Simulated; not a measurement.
One crystal and one scan (energy against volume) at two levels, PBE-D3(BJ) (plane waves to 420 eV, PAW, scalar-relativistic) and r2SCAN+rVV10 (plane waves to 500 eV, PAW, scalar-relativistic), each from its own relaxed cell and on its own mesh.

The crystal is hypothetical SnSe2 (2H-MoS2 type, space group P6_3/mmc); the cell is scaled evenly about its relaxed volume V₀.

E stands for the smeared free energy. SnSe2 was placed on the 2H-MoS2 prototype; in this space group it isn't among the measured cells at hand, so it is a hypothetical phase, unless it forms under other conditions; the measured ambient cells at hand have space group No. 164. SnSe2 was relaxed with its symmetry unable to fall. With the shape held, the modulus is that of even scaling; a crystal free to change shape is softer. Both scans cover V/V₀ from 0.940 to 1.060.

```csv
quantity,run 1,run 2
Lattice constant a (Å),3.796,3.833
Lattice constant c (Å),12.03,11.51
Relaxed volume (Å³/atom),25.01,24.41
Pressure at the smallest volume (GPa),3.7,4.0
Bulk modulus at fixed cell shape B₀ (third-order Birch-Murnaghan fit) (GPa),51.5,54.2
Pressure derivative B₀′ (fit),4.6,5.4
Pressure for 5 % compression (fit) (GPa),3.0,3.2
```

Question: Which run is which level?

Answer: Run 2 is PBE-D3(BJ), run 1 is r2SCAN+rVV10. PBE-D3(BJ) gives the higher value for: lattice constant a; pressure at the smallest volume; bulk modulus at fixed cell shape B₀; pressure derivative B₀′. PBE-D3(BJ) gives the lower value for: lattice constant c; relaxed volume.

(A scan under strain: stresses follow from slopes of the energy per volume, elastic moduli from its curvatures.)
